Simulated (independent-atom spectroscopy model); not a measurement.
NaPrHf₂O₆: photoelectron survey

Material: NaPrHf₂O₆, density 7.415 g/cm³ (from a DFT-relaxed cell). Peak areas are calculated for a homogeneous solid (computed cross sections, dipole angular factors, TPP-2M paths, tabulated binding energies of the elements, no chemical shifts). The TPP-2M gap parameter is set to 0, which shortens the paths if the solid is an insulator. Listed are full shells bound by more than 14 eV, with kinetic energy above 150 eV and area above 1 % of the strongest (a doublet is listed only if both partners pass the cuts on binding and kinetic energy, and then whole if its stronger partner passes 1 %); Auger lines and the 2s levels of N, O and F are left out, and shallow levels are bands in real solids.

Conditions: photon energy 1486.7 eV, 60° between source and analyser.

| binding energy (eV) | assignment | relative intensity |
| --- | --- | --- |
| 14.2 | Hf 4f7/2 | 51.6 |
| 15.9 | Hf 4f5/2 | 40.8 |
| 22.3 | Pr 5p | 4.4 |
| 29.9 | Hf 5p3/2 | 8.9 |
| 30.5 | Na 2p | 1.2 |
| 37.4 | Pr 5s | 1.5 |
| 38.0 | Hf 5p1/2 | 4.1 |
| 63.5 | Na 2s | 2.7 |
| 64.2 | Hf 5s | 4.4 |
| 115.1 | Pr 4d | 44.8 |
| 211.5 | Hf 4d5/2 | 100.0 |
| 217.6 | Pr 4p3/2 | 18.3 |
| 220.0 | Hf 4d3/2 | 68.6 |
| 236.3 | Pr 4p1/2 | 8.7 |
| 304.5 | Pr 4s | 7.2 |
| 380.7 | Hf 4p3/2 | 50.8 |
| 438.2 | Hf 4p1/2 | 20.5 |
| 532.0 | O 1s | 82.6 |
| 538.0 | Hf 4s | 16.9 |
| 928.8 | Pr 3d5/2 | 98.8 |
| 948.3 | Pr 3d3/2 | 66.3 |
| 1070.8 | Na 1s | 22.9 |

Q: How do the shares of the listed intensity compare with the atomic fractions?

A: Hf: 50.5 % of the intensity, 20.0 % of the atoms; Pr: 34.4 % of the intensity, 10.0 % of the atoms; O: 11.4 % of the intensity, 60.0 % of the atoms; Na: 3.7 % of the intensity, 10.0 % of the atoms. Subshell cross sections and mean free paths differ from peak to peak.
